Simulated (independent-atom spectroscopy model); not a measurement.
X-ray reflectivity of W / GaN

Calculated: specular X-ray reflectivity by Parratt recursion with Névot-Croce roughness and Henke factors; no beam divergence or background; θ is the grazing angle of incidence, not 2θ. Photon energy 8047.8 eV; layers from the top.

```tsv
layer	density (g/cm³)	thickness (nm)	roughness of its top (nm)
W	18.42	3.13	0.41
GaN	6.15	substrate	0.41
```

(θ (°), log₁₀ R): (0.100, -0.02), (0.150, -0.02), (0.200, -0.03), (0.250, -0.05), (0.300, -0.06), (0.350, -0.21), (0.400, -0.37), (0.450, -0.50), (0.500, -0.62), (0.550, -0.74), (0.600, -0.85), (0.650, -0.97), (0.700, -1.09), (0.750, -1.21), (0.800, -1.33), (0.850, -1.46), (0.900, -1.59), (0.950, -1.73), (1.000, -1.88), (1.050, -2.03), (1.100, -2.19), (1.150, -2.37), (1.200, -2.56), (1.250, -2.76), (1.300, -2.99), (1.350, -3.24), (1.400, -3.52), (1.450, -3.81), (1.500, -4.03), (1.550, -4.09), (1.600, -4.01), (1.650, -3.89), (1.700, -3.79), (1.750, -3.72), (1.800, -3.68), (1.850, -3.66), (1.900, -3.65), (1.950, -3.66), (2.000, -3.68), (2.050, -3.72), (2.100, -3.77), (2.150, -3.83), (2.200, -3.90), (2.250, -3.98), (2.300, -4.07), (2.350, -4.17), (2.400, -4.28), (2.450, -4.41), (2.500, -4.55), (2.550, -4.71), (2.600, -4.88), (2.650, -5.08), (2.700, -5.30), (2.750, -5.55), (2.800, -5.81), (2.850, -6.04), (2.900, -6.13), (2.950, -6.08), (3.000, -5.97), (3.050, -5.86)

The reflectivity stays below one half from 0.4° on. Away from its ends the grid shows 2 minima deeper than 0.02 in log₁₀ R, and log₁₀ R is -5.9 at 3.05°.
